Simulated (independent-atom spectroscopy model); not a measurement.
k-ratios are calculated against notional pure-element standards by Monte Carlo with 8000 tracks; absorption is included, secondary fluorescence is not, and H to Be give no line.

Task: At 15 keV and take-off angle 40° a compound of density 16.044 g/cm³ gives the k-ratios Ga Lα 0.207, Ir Mα 0.630. It holds only these elements. What is its simplest formula?

Result: The composition follows by iterating the matrix correction: GaIr, with mass fractions Ga 26.6 %, Ir 73.4 %. The matrix corrections, mass fraction over k-ratio, are Ga 1.29, Ir 1.16; the escaping fractions of the generated X-rays are Ga 0.48, Ir 0.69.

Run: 0.43 s of CPU time on 1 thread of Intel(R) Xeon(R) Processor @ 2.60GHz (shared host), peak memory 0.87 GiB. The time includes the standards where they had not yet been cached.
